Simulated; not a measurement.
Input file for the program:

Input:
```yaml
crystal:
  lattice:
    - [4.5047292082, 0.0, 0.0]
    - [0.0, 10.3823783319, 0.0]
    - [-4.3972252505, 0.0, 12.0456924304]
  atoms:
    - { symbol: As, position: [0.3811062175, 0.1970845728, 0.2664651675] }
    - { symbol: As, position: [0.6188937825, 0.8029154272, 0.7335348325] }
    - { symbol: As, position: [0.6188937825, 0.6970845728, 0.2335348325] }
    - { symbol: As, position: [0.3811062175, 0.3029154272, 0.7664651675] }
    - { symbol: As, position: [0.1088472109, 0.3215346144, 0.4877796771] }
    - { symbol: As, position: [0.8911527891, 0.6784653856, 0.5122203229] }
    - { symbol: As, position: [0.8911527891, 0.8215346144, 0.0122203229] }
    - { symbol: As, position: [0.1088472109, 0.1784653855, 0.9877796771] }
    - { symbol: Se, position: [0.8680268377, 0.1242995322, 0.4040047472] }
    - { symbol: Se, position: [0.1319731623, 0.8757004678, 0.5959952528] }
    - { symbol: Se, position: [0.1319731623, 0.6242995322, 0.0959952528] }
    - { symbol: Se, position: [0.8680268377, 0.3757004678, 0.9040047472] }
    - { symbol: Se, position: [0.3124924327, 0.3996627666, 0.3467478198] }
    - { symbol: Se, position: [0.6875075673, 0.6003372334, 0.6532521802] }
    - { symbol: Se, position: [0.6875075673, 0.8996627666, 0.1532521802] }
    - { symbol: Se, position: [0.3124924327, 0.1003372334, 0.8467478198] }
    - { symbol: Se, position: [0.5472949522, 0.293217314, 0.1224914299] }
    - { symbol: Se, position: [0.4527050478, 0.706782686, 0.8775085701] }
    - { symbol: Se, position: [0.4527050478, 0.793217314, 0.3775085701] }
    - { symbol: Se, position: [0.5472949522, 0.206782686, 0.6224914299] }
kpoints:
  mp_grid: { grid: [7, 3, 3] }
hamiltonian:
  xc: r2scan
  pseudopotentials: { kind: paw }
scf:
  occupations: { method: gaussian, width: 0.01 }
relax:
  f_tol: 0.01
  max_steps: 60
  cell: { stress_tol: 0.008 }
output: { eigenvalues: true }
```

Output (shortened):

```
Pseudopotential: As, paw, valence charge 15
Pseudopotential: Se, paw, valence charge 16
Functional definition: r2SCAN
Crystal: 20 atoms, lattice volume = 563.375 Å³
Basis set: ecut = 500 eV, 14267 PW (Γ), exchange–correlation on 144×320×384 points (64 copies of the dense FFT grid, shifted against one another)
Bands: 188, of which v1, the nominal top of the filled ones, is band 156 counted from 1 (155 counted from 0)
Symmetry: 4 space group operations
Space group: P21/c (ITA 14), of the structure as read, at distance tolerance 8.3e-5 Å
k-points: 22 of 63
SCF 1 converged in 8 iterations: F = -104656.981748 eV  dr2 = 1.95e-8
relax step   1: F+E_penalty+E_count = -104656.98174814 eV  Δ(F+E_penalty+E_count) = +0.000e0 eV  max|allowed force component| = 7.873e-3 eV/Å  Δτ_max = 0.0000 Å  P = +0.009 GPa  Ω = 563.375 Å³  (8 SCF iters, dr2 threshold 1.00e-7 eV, accepted)
Crystal: 20 atoms, lattice volume = 564.418 Å³
Basis set: ecut = 500 eV, 14315 PW (Γ), exchange–correlation on 144×320×384 points (64 copies of the dense FFT grid, shifted against one another)
SCF 2 converged in 8 iterations: F = -104656.981493 eV  dr2 = 6.86e-10
relax step   2: F+E_penalty+E_count = -104656.98149328 eV  Δ(F+E_penalty+E_count) = +2.549e-4 eV  max|allowed force component| = 1.715e-2 eV/Å  Δτ_max = 0.0107 Å  P = -0.016 GPa  Ω = 564.418 Å³  energy of the carried Pulay correction = -6.637e-5 eV  (8 SCF …
Crystal: 20 atoms, lattice volume = 563.791 Å³
Basis set: ecut = 500 eV, 14287 PW (Γ), exchange–correlation on 144×320×384 points (64 copies of the dense FFT grid, shifted against one another)
SCF 3 converged in 10 iterations: F = -104656.981839 eV  dr2 = 2.09e-12
relax step   3: F+E_penalty+E_count = -104656.98183898 eV  Δ(F+E_penalty+E_count) = -9.085e-5 eV  max|allowed force component| = 2.694e-3 eV/Å  Δτ_max = 0.0042 Å  P = -0.001 GPa  Ω = 563.791 Å³  energy of the carried Pulay correction = -2.652e-5 eV  (10 SCF iters, accepted)
Crystal: 20 atoms, lattice volume = 563.839 Å³
SCF 4 converged in 9 iterations: F = -104656.981852 eV  dr2 = 4.14e-13
relax step   4: F+E_penalty+E_count = -104656.98185150 eV  Δ(F+E_penalty+E_count) = -1.252e-5 eV  max|allowed force component| = 2.237e-3 eV/Å  Δτ_max = 0.0008 Å  P = -0.002 GPa  Ω = 563.839 Å³  energy of the carried Pulay correction = -2.960e-5 eV  (9 SCF iters, accepted)
Crystal: 20 atoms, lattice volume = 564.047 Å³
Basis set: ecut = 500 eV, 14295 PW (Γ), exchange–correlation on 144×320×384 points (64 copies of the dense FFT grid, shifted against one another)
SCF 5 converged in 9 iterations: F = -104656.981911 eV  dr2 = 2.19e-11
relax step   5: F+E_penalty+E_count = -104656.98191112 eV  Δ(F+E_penalty+E_count) = -5.961e-5 eV  max|allowed force component| = 3.126e-3 eV/Å  Δτ_max = 0.0062 Å  P = -0.001 GPa  Ω = 564.047 Å³  energy of the carried Pulay correction = -4.316e-5 eV  (9 SCF …
Crystal: 20 atoms, lattice volume = 564.109 Å³
Basis set: ecut = 500 eV, 14307 PW (Γ), exchange–correlation on 144×320×384 points (64 copies of the dense FFT grid, shifted against one another)
SCF 6 converged in 8 iterations: F = -104656.981928 eV  dr2 = 5.66e-11
relax step   6: F+E_penalty+E_count = -104656.98192791 eV  Δ(F+E_penalty+E_count) = -1.679e-5 eV  max|allowed force component| = 2.162e-3 eV/Å  Δτ_max = 0.0027 Å  P = -0.001 GPa  Ω = 564.109 Å³  energy of the carried Pulay correction = -4.728e-5 eV  (8 SCF …
Crystal: 20 atoms, lattice volume = 564.109 Å³
SCF 7 converged in 6 iterations: F = -104656.981980 eV  dr2 = 6.04e-13
relax step   7: F+E_penalty+E_count = -104656.98197969 eV  Δ(F+E_penalty+E_count) = -5.179e-5 eV  max|allowed force component| = 2.162e-3 eV/Å  Δτ_max = 0.0000 Å  P =  0.000 GPa  Ω = 564.109 Å³  stress off target by 4.13e-3 GPa  SCF on the basis re-selected …
SCF converged after 6 iterations
Stability not checked: this state was not tested for a lower state beside it, because too few of the mixer's solves of this state at the end of the SCF gave a …
Free energy (F): -104656.981980 eV
Harris-Foulkes:  -104656.981980 eV  (|F-HF|=1.46e-11)
Internal energy: -104656.981980 eV  (E = F + TS)
E sigma→0 (E₀):  -104656.981980 eV
Fermi energy:    6.623100 eV
--- Per-component energies (eV) ---
  E_band       = -7539.813474
  E_kinetic    = 2225.546872
  E_local      = -49272.005495  (includes V_loc(G=0)·N_el)
  E_nonlocal   = -12496.411050
  E_hartree    = 24796.542130
  E_xc         = -1762.688904
  E_vxc        = -1932.729909  (∫ρ·V_xc dr)
  E_paw        = -37880.955375  (= ΣΔE_a)
  E_vpaw       = 4242.994889  (= ΣTr[D̂ρ^β])
  E_aug_tail   = -0.002569  (compensation charges beyond the density's cutoff)
  E_vtau       = 99.709516  (kinetic-family band-sum trace: ∫τ·v_τ [+ j·A + Jᵃ·Aᵃ] dr)
  E_ewald      = -30234.171084
  E_core_change = -32.836505  (= ΣΔE_core)
  E_smearing   =  0.000000  (= −TS)
  E_closure    =  0.000000  (closes the sum)
  Σ components = -104656.981980   (vs F -104656.981980, Δ=0.00e0)
--- Forces (eV/Å), atoms counted from 1 ---
  atom   1  As     0.00014695    -0.00036389    -0.00082248
  atom   2  As    -0.00014695     0.00036389     0.00082248
  atom   3  As    -0.00014695    -0.00036389     0.00082248
  atom   4  As     0.00014695     0.00036389    -0.00082248
  atom   5  As    -0.00216217    -0.00063188    -0.00055317
  atom   6  As     0.00216217     0.00063188     0.00055317
  atom   7  As     0.00216217    -0.00063188     0.00055317
  atom   8  As    -0.00216217     0.00063188    -0.00055317
  atom   9  Se     0.00211601    -0.00033903     0.00182135
  atom  10  Se    -0.00211601     0.00033903    -0.00182135
  atom  11  Se    -0.00211601    -0.00033903    -0.00182135
  atom  12  Se     0.00211601     0.00033903     0.00182135
  atom  13  Se     0.00042666     0.00046264    -0.00111265
  atom  14  Se    -0.00042666    -0.00046264     0.00111265
  atom  15  Se    -0.00042666     0.00046264     0.00111265
  atom  16  Se     0.00042666    -0.00046264    -0.00111265
  atom  17  Se    -0.00042379    -0.00011988     0.00076286
  atom  18  Se     0.00042379     0.00011988    -0.00076286
  atom  19  Se     0.00042379    -0.00011988    -0.00076286
  atom  20  Se    -0.00042379     0.00011988     0.00076286
  max |Σ_I F_I| component: 7.59e-19 eV/Å
--- Stress (GPa, compression-positive) ---
        0.000092       0.000000       0.002405
        0.000000       0.001218       0.000000
        0.002405       0.000000      -0.002764
  P = ⅓ Tr σ = -0.0005 GPa (-0.005 kbar)
--- Band table (eV; the first three rows and the last of 22) ---
  k-point 0: bands = ["-42.3931", "-42.3931", "-42.3931", "-42.3931", "-42.3883", "-42.3883", "-42.3883", "-42.3883", "-42.3352", "-42.3352", "-42.3352", "-42.3352", "-42.3283", "-42.3283", "-42.3283", "-42.3283", "-42.3235", "-42.3235", "-42.3233", …
  k-point 1: bands = ["-42.3931", "-42.3931", "-42.3931", "-42.3931", "-42.3883", "-42.3883", "-42.3883", "-42.3883", "-42.3352", "-42.3352", "-42.3352", "-42.3352", "-42.3283", "-42.3283", "-42.3283", "-42.3283", "-42.3235", "-42.3235", "-42.3233", …
  k-point 2: bands = ["-42.3931", "-42.3931", "-42.3931", "-42.3931", "-42.3883", "-42.3883", "-42.3883", "-42.3883", "-42.3352", "-42.3352", "-42.3352", "-42.3352", "-42.3283", "-42.3283", "-42.3283", "-42.3283", "-42.3235", "-42.3235", "-42.3233", …
  k-point 21: bands = ["-42.3931", "-42.3931", "-42.3931", "-42.3931", "-42.3883", "-42.3883", "-42.3883", "-42.3883", "-42.3352", "-42.3352", "-42.3352", "-42.3352", "-42.3283", "-42.3283", "-42.3283", "-42.3283", "-42.3235", "-42.3235", "-42.3233", …
--- Relaxed structure (6 steps of the walk, 5 accepted, 1 SCFs on fresh bases) ---
  F+E_penalty+E_count = -104656.98197969 eV   max|allowed force component| = 2.162e-3 eV/Å   (the final SCF, on the basis selected at the relaxed cell)
  cell:  # Å, volume = 564.1094 Å³
    - [4.508562922369403, 0.0, -0.0007088115912000871]
    - [0.0, 10.387230392743195, 0.0]
    - [-4.402862843792261, 0.0, 12.046209519649256]
  atoms:
    - { symbol: As, position: [0.37917310050057274, 0.19677202298400912, 0.2662304272709572] }
    - { symbol: As, position: [0.6208268994994275, 0.8032279770159909, 0.7337695727290431] }
    - { symbol: As, position: [0.6208268994994274, 0.6967720229840089, 0.23376957272904292] }
    - { symbol: As, position: [0.37917310050057257, 0.30322797701599075, 0.7662304272709571] }
    - { symbol: As, position: [0.10730307174921855, 0.3220269241251658, 0.487316391106586] }
    - { symbol: As, position: [0.8926969282507814, 0.677973075874834, 0.512683608893414] }
    - { symbol: As, position: [0.8926969282507815, 0.8220269241251655, 0.0126836088934141] }
    - { symbol: As, position: [0.1073030717492186, 0.17797307587483413, 0.9873163911065862] }
    - { symbol: Se, position: [0.8657992436898041, 0.12471043457987298, 0.404052672125847] }
    - { symbol: Se, position: [0.13420075631019585, 0.8752895654201268, 0.5959473278741532] }
    - { symbol: Se, position: [0.13420075631019618, 0.6247104345798729, 0.09594732787415325] }
    - { symbol: Se, position: [0.8657992436898038, 0.375289565420127, 0.9040526721258468] }
    - { symbol: Se, position: [0.30982604478512843, 0.39947409614740204, 0.34600128768833466] }
    - { symbol: Se, position: [0.6901739552148715, 0.6005259038525977, 0.6539987123116655] }
    - { symbol: Se, position: [0.6901739552148715, 0.8994740961474021, 0.15399871231166548] }
    - { symbol: Se, position: [0.30982604478512843, 0.10052590385259788, 0.8460012876883345] }
    - { symbol: Se, position: [0.5456027006169726, 0.2924476308696881, 0.12220617614433812] }
    - { symbol: Se, position: [0.45439729938302753, 0.7075523691303116, 0.8777938238556621] }
    - { symbol: Se, position: [0.4543972993830274, 0.7924476308696882, 0.3777938238556619] }
    - { symbol: Se, position: [0.5456027006169727, 0.2075523691303118, 0.6222061761443382] }
```

Cost: very roughly 30 core-minutes on shared cores.

Space group P2_1/c. The workflow started from a Materials Project entry (that database holds measured and hypothetical structures alike); the Crystallography Open Database files this formula in space group No. 14, but the cells were not matched. Its standing as an ambient phase is unchecked. The cell was relaxed with r²SCAN under the symmetry of its start; its stability against distortions is not shown here. A crystal of weakly bound layers computed without a dispersion correction: the cell and the soft elastic constants depend strongly on that. Scalar-relativistic: spin–orbit coupling is off unless named, which matters more the heavier the elements.

Potentials: the later of the program's two PAW sets.

The program is a plane-wave DFT code.
